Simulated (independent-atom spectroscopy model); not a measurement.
Calculated: angle-resolved photoelectron peak ratio of a uniform film on a substrate, with effective attenuation lengths from TPP-2M inelastic mean free paths (nominal band gaps) corrected for elastic scattering by the single-scattering albedo, Dirac-Hartree-Slater cross sections, magic-angle geometry in the dipole approximation. Angles are from the surface normal. Film SnO₂ (6.93 g/cm³) on InP (4.81 g/cm³), photon energy 5414.7 eV, peaks Sn 2p3/2 (film) and In 2p3/2 (substrate).

Attenuation lengths: 2.04 nm for the film peak in the film, 2.27 nm for the substrate peak in the film and 2.98 nm in the substrate.

Question: The model is R = R∞·[1 − exp(−d/(L_f cos θ))]/exp(−d/(L_s cos θ)), with L_f and L_s the lengths of the film and substrate peaks in the film, and R∞ = 1.034 the ratio of the two bulk signals. How thick is the film?

| emission angle (°) | film/substrate ratio |
| --- | --- |
| 0 | 0.243 |
| 10 | 0.247 |
| 20 | 0.260 |
| 30 | 0.285 |
| 40 | 0.326 |
| 45 | 0.357 |
| 50 | 0.398 |
| 55 | 0.454 |

Answer: d = 0.44 nm. At normal emission 1 − exp(−d/L_f) = 0.194 and exp(−d/L_s) = 0.824, which gives R ≈ 0.243.
